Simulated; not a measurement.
An input:

Input:
```yaml
crystal:
  lattice:
    - [4.456883136, 0.0, 0.0]
    - [-2.228441568, 3.8597740175, 0.0]
    - [0.0, 0.0, 2.5299333478]
  atoms:
    - { symbol: C, position: [0.4478946028, 0.8957892057, 0.25] }
    - { symbol: C, position: [0.1042107943, 0.5521053972, 0.25] }
    - { symbol: C, position: [0.4478946028, 0.5521053972, 0.25] }
    - { symbol: C, position: [0.5521053972, 0.1042107943, 0.75] }
    - { symbol: C, position: [0.8957892057, 0.4478946028, 0.75] }
    - { symbol: C, position: [0.5521053972, 0.4478946028, 0.75] }
kpoints:
  mp_grid: { grid: [7, 7, 11] }
basis: { xc_grid: 2 }
hamiltonian:
  xc: pbe
  pseudopotentials: { paw: { folder: ./paw }, kind: paw }
scf:
  occupations: { method: gaussian, width: 0.01 }
relax:
  f_tol: 0.01
  max_steps: 60
  cell: { stress_tol: 0.03 }
output: { eigenvalues: true }
```

**Question.** How many symmetry operations and irreducible k-points will the run report?

**Answer.** 24 operations, 48 of 539 k-points.

**Question.** With a cutoff of 420 eV, how many plane waves at Γ?

**Answer.** 879.

It took around 9 core-seconds (rough) on shared server cores.

Space group P6_3/mmc. The start of the workflow was typed in or built on a structure type. Its sites differ from those of the usual phase in this space group: another stacking or structure type. The cell was relaxed with PBE under the symmetry of its start; whether a distortion lowers the energy is not shown.

Potentials: the earlier of the program's two PAW sets.

The program is a plane-wave DFT code.
